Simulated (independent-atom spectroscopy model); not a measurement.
Ce₃Ni₂B₂N₃: X-ray fluorescence

Material: Ce₃Ni₂B₂N₃, density 7.676 g/cm³ (from a cell in the Crystallography Open Database). Calculated with the Sherman equation for a thick sample under monochromatic light: primary fluorescence only, ideal detector. Only a fixed set of main lines is modelled (Kα, Kβ; from Sc Lℓ, Lη, Lα, Lβ1-4,6,15, Lγ1-3; from Gd Mα and Mβ, which are rough), and Siegbahn partners within 80 eV are merged at their weighted mean. Lines under 1 keV or 0.3 % are left out.

Conditions: 17.479 keV photons, incidence 90°, take-off 30° from the surface.

| energy (keV) | assignment | relative intensity | depth (μm) |
| --- | --- | --- | --- |
| 4.289 | Ce Lℓ | 1.6 | 1.8 |
| 4.730 | Ce Lη | 0.83 | 2.3 |
| 4.838 | Ce Lα1,2 | 54.4 | 2.4 |
| 5.263 | Ce Lβ1 | 38.9 | 2.9 |
| 5.276 | Ce Lβ4 | 8.3 | 3.0 |
| 5.363 | Ce Lβ3 | 13.0 | 3.1 |
| 5.434 | Ce Lβ6 | 0.64 | 3.2 |
| 5.613 | Ce Lβ2,15 | 12.4 | 3.4 |
| 6.054 | Ce Lγ1 | 3.8 | 1.7 |
| 6.335 | Ce Lγ2,3 | 2.4 | 1.5 |
| 7.472 | Ni Kα1,2 | 100.0 | 1.9 |
| 8.265 | Ni Kβ1,3 | 17.2 | 2.4 |

The depth is the 1/e sampling depth of each line in this geometry.

Problem. How do the shares of the listed intensity compare with the atomic fractions?

Solution. Ce: 53.8 % of the intensity, 30.0 % of the atoms; Ni: 46.2 % of the intensity, 20.0 % of the atoms. Excitation, fluorescence yield and absorption in the matrix differ from line to line. No peak is listed for B, N (not excited, outside the range or under the cut).
